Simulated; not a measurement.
**Question.** Write an input for a single-point calculation of RaNi2 with PBEsol (scalar-relativistic), a cutoff of 600 eV (density cutoff 5 times that), a Γ-centred 6×6×6 mesh and Gaussian smearing of 0.05 eV, with collinear spin, starting moments 0.00, 0.80, 0.80 μB on the atoms in order. Forces, stress and eigenvalues are wanted, and also Löwdin populations. The structure:
```
Ra Ni
1.0
    -1.7188183086    2.4477889930    5.1564486978
     1.7188183086   -2.4477889930    5.1564486978
     1.7188183086    2.4477889930   -5.1564486978
Ra Ni
1 2
Direct
  0.0000000000 0.0000000000 0.0000000000
  0.6466700000 0.6466700000 0.0000000000
  0.3533300000 0.3533300000 0.0000000000
```

**Answer.** 
```yaml
crystal:
  lattice:
    - [-1.7188183086, 2.447788993, 5.1564486978]
    - [1.7188183086, -2.447788993, 5.1564486978]
    - [1.7188183086, 2.447788993, -5.1564486978]
  atoms:
    - { symbol: Ra, position: [0.0, 0.0, 0.0] }
    - { symbol: Ni, position: [0.64667, 0.64667, 0.0], spin: 0.8 }
    - { symbol: Ni, position: [0.35333, 0.35333, 0.0], spin: 0.8 }
basis:
  ecutwfc: 600
  ecutrho_ratio: 5
kpoints:
  mp_grid: { grid: [6, 6, 6] }
hamiltonian:
  xc: pbesol
scf:
  occupations: { method: gaussian, width: 0.05 }
output:
  forces: true
  stress: true
  eigenvalues: true
  populations: true
magnetization:
  spin_polarized: true
```

Run as written, it has 56 valence electrons, 2895 plane waves at Γ, 8 symmetry operations and 46 irreducible k-points; it took 15 SCF iterations in all. 

This is a trial structure made by placing the elements on a prototype's sites, so it needn't be the stable form.

Run time: the PBEsol single point behind this (3 atoms in its input) took 12 s on 4 threads (processor not recorded). The program was a development build.
